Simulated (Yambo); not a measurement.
Yambo input for SiO₂ (space group Pna2_1, No. 33) (a = 5.0407 Å, b = 6.9808 Å, c = 5.0232 Å, α = β = γ = 90.00°), on PBEsol (Quantum ESPRESSO, PseudoDojo norm-conserving, 84 Ry, scalar-relativistic) wavefunctions on a 4×2×4 mesh:

```
optics
chi
dipoles
kernel
FFTGvecs= 40 Ry
Chimod= "HARTREE"
NGsBlkXd= 3 Ry
% QpntsRXd
 1 | 1 |
%
% BndsRnXd
 1 | 135 |
%
GrFnTpXd= "R"
% EnRngeXd
 0.0 | 20.0 | eV
%
% DmRngeXd
 0.2 | 0.2 | eV
%
CGrdSpXd= 50
ETStpsXd= 161
% LongDrXd
 1.0 | 0.0 | 0.0 |
%
```

First lines of the file o-*.eps_q1_inv_rpa_dyson:

```
Absorption @ Q(1):   1.00000000     0.00000000     0.00000000    [q->0 direction]
#
# [ X ] Hartree size     :  115
# [GEN] GF Energies     : Perdew, Burke & Ernzerhof SOL(X)+Perdew, Burke & Ernzerhof SOL(C)
# [GEN] Green`s Function     : Retarded
#
# [GEN] Gauge     : Length
# [GEN] [r,Vnl] included     : yes
#
#    E[1] [eV]     Im(eps)     Re(eps)     Im(eps_o)     Re(eps_o)
#
     0.000000     0.46328E-15     2.178494     0.52712E-18     2.323083
     0.125000     0.374514E-3     2.178611     0.427034E-3     2.323217
     0.250000     0.749644E-3     2.178962     0.854759E-3     2.323617
     0.375000     0.001126     2.179547     0.001284     2.324284
     0.500000     0.001504     2.180368     0.001715     2.325220
     0.625000     0.001885     2.181425     0.002149     2.326425
     0.750000     0.002269     2.182721     0.002587     2.327903
     0.875000     0.002656     2.184258     0.003028     2.329655
     1.000000     0.003049     2.186038     0.003475     2.331684
     1.125000     0.003446     2.188064     0.003928     2.333994
     1.250000     0.003849     2.190340     0.004387     2.336588
     1.375000     0.004259     2.192870     0.004854     2.339471
     1.500000     0.004676     2.195657     0.005329     2.342648
     1.625000     0.005102     2.198708     0.005813     2.346124
     1.750000     0.005537     2.202027     0.006308     2.349906
     1.875000     0.005982     2.205620     0.006814     2.353999
     2.000000     0.006438     2.209494     0.007333     2.358413
     2.125000     0.006906     2.213657     0.007865     2.363153
     2.250000     0.007388     2.218116     0.008412     2.368231
     2.375000     0.007884     2.222879     0.008975     2.373654
     2.500000     0.008396     2.227957     0.009556     2.379434
     2.625000     0.008925     2.233359     0.010156     2.385583
     2.750000     0.009473     2.239097     0.010778     2.392112
     2.875000     0.010042     2.245183     0.011422     2.399035
     3.000000     0.010633     2.251630     0.012091     2.406368
     3.125000     0.011248     2.258453     0.012787     2.414126
     3.250000     0.011890     2.265667     0.013513     2.422327
     3.375000     0.012561     2.273290     0.014271     2.430990
     3.500000     0.013264     2.281341     0.015065     2.440136
     3.625000     0.014001     2.289840     0.015896     2.449787
     3.750000     0.014777     2.298809     0.016771     2.459970
     3.875000     0.015594     2.308274     0.017691     2.470711
     4.000000     0.016458     2.318262     0.018663     2.482040
```
(The file goes on to the top of the energy range.) Convergence of the RPA response with its 4×2×4 mesh was not tested.

Geometry of the Materials Project entry, not relaxed at this level.

This is not the ordinary phase of the substance; no match was found in the copy of COD used, and its stability was not checked.
